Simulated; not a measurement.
## Property card for two-dimensional Y₂NTe₂

Y2NTe2:
```
CELL_PARAMETERS angstrom
      3.67845     0.00000     0.00000
     -1.83922     3.18563     0.00000
      0.00000     0.00000    40.00000
ATOMIC_POSITIONS crystal
  Te 0.33333 0.66667 0.41196
  Y  0.66667 0.33333 0.46666
  N  0.00000 0.00000 0.50000
  Y  0.33333 0.66667 0.53334
  Te 0.66667 0.33333 0.58804
```
The layer is periodic in x and y and isolated along z.

Method: plane-wave PAW r²SCAN+D4. Lattice and atoms are relaxed at this level; other levels are named.

Structure:

* **In-plane lattice**: a = 3.678 Å
* **Distance between the outermost nuclei**: 7.04 Å

Electronic structure:

- Electronic character = metallic
- Work function = 5.20 eV
- Gap with spin–orbit coupling = none

Charges:

* **Bader charges**: Te -0.80, Y +1.80, N -2.01 e

Space group P-3m1 (M2XT2 MXene (fcc sites)-type). The layer was typed in or built on a layer type; whether it exists free-standing was not checked. The r²SCAN+D4 relaxation kept the symmetry of its start; whether a distortion lowers the energy is not shown. The workflow began spin-polarised and lost its moments. Spin–orbit coupling is left out wherever it is not named.

Potentials: the later of the program's two PAW sets.
